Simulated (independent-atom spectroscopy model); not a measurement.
Simulated: angle-resolved photoelectron peak ratio of a uniform film on a substrate, with effective attenuation lengths from TPP-2M inelastic mean free paths (nominal band gaps) corrected for elastic scattering by the single-scattering albedo, Dirac-Hartree-Slater cross sections, magic-angle geometry in the dipole approximation. Angles are from the surface normal. Film IrO₂ (11.23 g/cm³) on SrTiO₃ (5.12 g/cm³), photon energy 1486.7 eV, peaks Ir 4d5/2 (film) and Ti 2p3/2 (substrate).

Attenuation lengths: 1.34 nm for the film peak in the film, 1.20 nm for the substrate peak in the film and 1.69 nm in the substrate.

Question: The model is R = R∞·[1 − exp(−d/(L_f cos θ))]/exp(−d/(L_s cos θ)), with L_f and L_s the lengths of the film and substrate peaks in the film, and R∞ = 3.033 the ratio of the two bulk signals. How thick is the film?

| emission angle (°) | film/substrate ratio |
| --- | --- |
| 0 | 47.8 |
| 10 | 50.1 |
| 20 | 58.1 |
| 30 | 76.2 |
| 40 | 119 |
| 45 | 164 |
| 50 | 247 |

Answer: d = 3.4 nm. At normal emission 1 − exp(−d/L_f) = 0.921 and exp(−d/L_s) = 0.0584, which gives R ≈ 47.8.
